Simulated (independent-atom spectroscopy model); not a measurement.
**X-ray reflectivity of Nb / MgF₂ / CoSi₂ / GaAs / Si**

Calculated: specular X-ray reflectivity by Parratt recursion with Névot-Croce roughness and Henke factors; no beam divergence or background; θ is the grazing angle of incidence, not 2θ. Photon energy 6930.3 eV; layers from the top.

```csv
layer,density (g/cm³),thickness (nm),roughness of its top (nm)
Nb,7.7,6.54,0.1
MgF₂,2.77,25.7,0.26
CoSi₂,4.62,7.95,0.67
GaAs,4.95,10.5,0.95
Si,2.33,substrate,0.66
```

```csv
θ (°),log₁₀ R
0.07,-0.01
0.09,-0.01
0.11,-0.02
0.13,-0.02
0.15,-0.03
0.17,-0.03
0.19,-0.04
0.21,-0.04
0.23,-0.05
0.25,-0.05
0.27,-0.07
0.29,-0.10
0.31,-0.30
0.33,-0.10
0.35,-0.16
0.37,-0.61
0.39,-0.34
0.41,-0.31
0.43,-0.43
0.45,-0.51
0.47,-0.53
0.49,-0.67
0.51,-0.88
0.53,-0.82
0.55,-0.73
0.57,-0.79
0.59,-0.99
0.61,-1.20
0.63,-1.24
0.65,-1.28
0.67,-1.43
0.69,-1.59
0.71,-1.58
0.73,-1.56
0.75,-1.69
0.77,-2.07
0.79,-2.63
0.81,-2.49
0.83,-2.31
0.85,-2.43
0.87,-2.84
0.89,-3.16
0.91,-3.03
0.93,-3.15
0.95,-3.35
0.97,-2.87
0.99,-2.53
1.01,-2.47
1.03,-2.63
1.05,-2.90
```

The reflectivity stays below one half from 0.37° on. Away from its ends the grid shows 7 minima deeper than 0.02 in log₁₀ R, and log₁₀ R is -2.9 at 1.05°.
